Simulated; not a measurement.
Calculated with an electronic-structure code: NaSnB2O6, settings compared

input.yaml:

```yaml
crystal:
  lattice:
    - [2.367959, 4.101425, 0.0]
    - [-2.367959, 4.101425, 0.0]
    - [-2.367959, 1.367138, 5.225304]
  atoms:
    - { symbol: Na, position: [0.0, 0.0, 0.0] }
    - { symbol: Sn, position: [0.5, 0.0, 0.5] }
    - { symbol: B, position: [0.2395, 0.521, 0.7185] }
    - { symbol: B, position: [0.7605, 0.479, 0.2815] }
    - { symbol: O, position: [0.508, 0.219, 0.7251] }
    - { symbol: O, position: [0.273, 0.7829, 0.7251] }
    - { symbol: O, position: [0.9441, 0.5479, 0.7251] }
    - { symbol: O, position: [0.492, 0.781, 0.2749] }
    - { symbol: O, position: [0.727, 0.2171, 0.2749] }
    - { symbol: O, position: [0.0559, 0.4521, 0.2749] }
  symmetry: { tolerance: 0.0003 }
kpoints:
  mp_grid: { grid: [5, 5, 5], shift: [0, 0, 0] }
magnetization:
  spin_polarized: false
scf:
  occupations: { method: cold, width: 0.0184 }
hamiltonian:
  pseudopotentials: { kind: paw }
  xc: r2scan
basis:
  ecutwfc: 500
output:
  forces: true
  stress: true
  eigenvalues: true
```

Run with:

```bash
dft run input.yaml --threads 1 --pin off --max-ram 2560MiB --backend cpu --events-out ev --progress --plain --runs-dir out
```

Origin of the cell: a known structure type with other elements, at an estimated volume, so it need not be a known compound.

Output of this run (shortened):

```
Warning: crystal.lattice misses the space group found at crystal.symmetry.tolerance 3.0e-4 in a digit that the deck types, which is why this is a warning: making the lattice exact moves one o […]
Pseudopotentials: kind: paw
Pseudopotential: Na, paw, valence charge 9, recommended cutoff 500 eV (meta_gga), Na.paw
Pseudopotential: Sn, paw, valence charge 14, recommended cutoff 500 eV (meta_gga), Sn.paw
Pseudopotential: B, paw, valence charge 3, recommended cutoff 500 eV (meta_gga), B.paw
Pseudopotential: O, paw, valence charge 6, recommended cutoff 500 eV (meta_gga), O.paw
Functional definition: r2SCAN
  exchange = r2scan_x(k0 = k0, k1 = k1, a1 = a1)
  correlation = r2scan_c
Crystal: 10 atoms, lattice volume = 101.496 Å³
Basis set: ecut = 500 eV, 2599 PW (Γ), exchange–correlation on 144×144×180 points (64 copies of the dense FFT grid, shifted against one another)
[… 16 lines left out …]
Initial density: superposition of atomic densities (neutral atoms: chi_scale 0, normalization atom), corrected by the library's trained network
Functional: x = r2scan, c = r2scan; τ floored in thin density (d = 2e-4 eV/Å³)
SCF iter   1: F=—  HF=-11256.249308 eV  Δρ=1.21e-2  dr2=6.86e-2  dr2_τ=9.58e-1  defer=8
SCF iter   2: F=—  HF=-11256.499309 eV  S|Δr|=    0.00e0  Δρ=4.73e-3  dr2=1.19e-2  dr2_τ=1.85e-3  defer=107
SCF iter   3: F=—  HF=-11256.495006 eV  S|Δr|=    0.00e0  Δρ=1.20e-3  dr2=1.11e-3  dr2_τ=8.86e-5  defer=107
SCF iter   4: F=—  HF=-11256.494743 eV  S|Δr|=    0.00e0  Δρ=1.85e-4  dr2=1.70e-5  dr2_τ=3.17e-6  defer=107
SCF iter   5: F=—  HF=-11256.494742 eV  S|Δr|=    0.00e0  Δρ=5.92e-5  dr2=2.66e-6  dr2_τ=2.46e-7  defer=107
SCF iter   6: F=-11256.494741 eV  HF=-11256.494741 eV  S|Δr|=    0.00e0  Δρ=1.24e-5  dr2=7.07e-8  dr2_τ=7.17e-9
SCF 1 converged in 6 iterations: F = -11256.494741 eV  dr2 = 7.07e-8
SCF converged after 6 iterations
Stability not checked: this state was not tested for a lower state beside it, because cold or Methfessel-Paxton smearing, or corrected tetrahedra, fill the levels in a way that the test cannot read (fill_not_monotonic; […]
Free energy (F): -11256.494741 eV
Harris-Foulkes:  -11256.494741 eV  (|F-HF|=3.11e-8)
Internal energy: -11256.495045 eV  (E = F + TS)
E sigma→0 (E₀):  -11256.494843 eV
Entropy (-TS):   0.000304 eV (0.030 meV/atom)
Fermi energy:    4.997379 eV
--- Per-component energies (eV) ---
  E_band       = -427.988515
  E_kinetic    = 1484.042344
  E_local      = -4421.084788  (includes V_loc(G=0)·N_el)
  E_nonlocal   = 399.092532
  E_hartree    = 1799.458664
  E_xc         = -911.876033
  E_vxc        = -874.824516  (∫ρ·V_xc dr)
  E_paw        = -5566.038612  (= ΣΔE_a)
  E_vpaw       = -671.344169  (= ΣTr[D̂ρ^β])
  E_aug_tail   = 0.006010  (compensation charges beyond the density's cutoff)
  E_vtau       = 57.212484  (kinetic-family band-sum trace: ∫τ·v_τ [+ j·A + Jᵃ·Aᵃ] dr)
  E_ewald      = -4040.575684
  E_core_change = 0.480523  (= ΣΔE_core)
  E_smearing   = 0.000304  (= −TS)
  Σ components = -11256.494741   (vs F -11256.494741, Δ=0.00e0)
--- Forces (eV/Å), atoms counted from 1 ---
[… 5 lines left out …]
  atom   6  O     -0.659451     0.222296     0.392004
  atom   7  O      0.137211    -0.682249     0.392004
  atom   8  O     -0.522239    -0.459953    -0.392004
  atom   9  O      0.659451    -0.222296    -0.392004
  atom  10  O     -0.137211     0.682249    -0.392004
  max |Σ_I F_I| component: 5.55e-17 eV/Å
--- Stress (GPa, compression-positive) ---
       17.058368       0.000016       0.000000
       -0.000016      17.058368       0.000002
       -0.000000       0.000002      10.074420
  P = ⅓ Tr σ = 14.7304 GPa (147.304 kbar)
```

The same input was run again with these changes:

1. `scf.initial_density.chi_scale` default → 0.3; `magnetization` { spin_polarized: false } → { spin_polarized: true } (starts: small); `hamiltonian.xc` r2scan → lda; typed moments: Na1 0.2, Sn2 0.2, B3 0.2, B4 0.2, O5 0.2, O6 0.2, O7 0.2, O8 0.2, O9 0.2, O10 0.2
2. `hamiltonian.pseudopotentials` { kind: paw } → { kind: paw, source: jth }
3. `basis.ecutwfc` 500 → "33.1 Ry"
4. `crystal.symmetry` misspelt as Symmetry; `scf.max_iter` default → 75

```
 run            end  SCF iterations  P (GPa)  max force component (eV/Å)  moment (μB)  ΔE(σ→0) (meV/atom)
base      converged               6    14.73                       0.682            –                   0
   1      converged              17    10.31                       0.605         1.00                   –
   2      converged              10    14.88                       0.719            –                   –
   3      converged               6    14.76                       0.683            –                1.05
   4  input refused               0        –                           –            –                   –
```

Energies are compared only where functional, datasets, charge and starting cell are the same.

Caveats of the base run: no moments, though an odd count or open d shells may carry them; the k mesh is coarse if the cell is a metal.

Run 1: one start, so the magnetic state may not be the lowest.
Run 2: the cutoff lies below the datasets' advice.
Run 3: the cutoff lies below the datasets' advice.

The base run took 19 s on 1 thread of Arm Neoverse V1, on a shared host, peak memory 0.66 GiB, from the program's own first density.
